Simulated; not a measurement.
LiTaO$_{3}$:
```yaml
crystal:
  lattice:
    - [3.91965, 0.00000, 0.00000]
    - [0.00000, 3.91965, 0.00000]
    - [0.00000, 0.00000, 3.99915]
  atoms:
    - { symbol: Ta, position: [0.50000, 0.50000, 0.40862] }
    - { symbol: Li, position: [0.00000, 0.00000, 0.15064] }
    - { symbol: O, position: [0.50000, 0.50000, 0.86650] }
    - { symbol: O, position: [0.50000, 0.00000, 0.34012] }
    - { symbol: O, position: [0.00000, 0.50000, 0.34012] }
```

Tensor components refer to the Cartesian frame of this cell.

Problem. Give the proper piezoelectric stress tensor with relaxed ions from the unnamed program at the PBEsol level (PAW).

Solution. In C/m², rows x, y, z, Voigt columns; mesh uncertainty up to 0.01.
```
0.00  0.00  0.00  0.00  1.29  0.00
0.00  0.00  0.00  1.29  0.00  0.00
0.05  0.05  3.59  0.00  0.00  0.00
```

The elastic tensor of the same run (GPa):

```
 353  45.2  98.9   0.0   0.0   0.0
45.2   353  98.9   0.0   0.0   0.0
98.9  98.9   240   0.0   0.0   0.0
 0.0   0.0   0.0  46.4   0.0   0.0
 0.0   0.0   0.0   0.0  46.4   0.0
 0.0   0.0   0.0   0.0   0.0  98.1
```

Problem. Convert to strain constants d = e·S.

Solution. In pC/N:
```
 0.0   0.0   0.0   0.0  27.8   0.0
 0.0   0.0   0.0  27.8   0.0   0.0
-4.5  -4.5  18.7   0.0   0.0   0.0
```

Space group P4mm. The start of the workflow was typed in or built on a structure type; neither database checked (COD, Materials Project) lists it. It is not the phase usual at ambient conditions (space group No. 161). The cell was relaxed with PBEsol under the symmetry of its start; of distortions, only those at the zone centre were tested. No spin polarisation was allowed. Spin–orbit coupling is left out wherever it is not named.

Potentials: the earlier of the program's two PAW sets. The files were generated under PBE; for other functionals the program regenerates the frozen cores, and for LDA and PBEsol the local potential too.
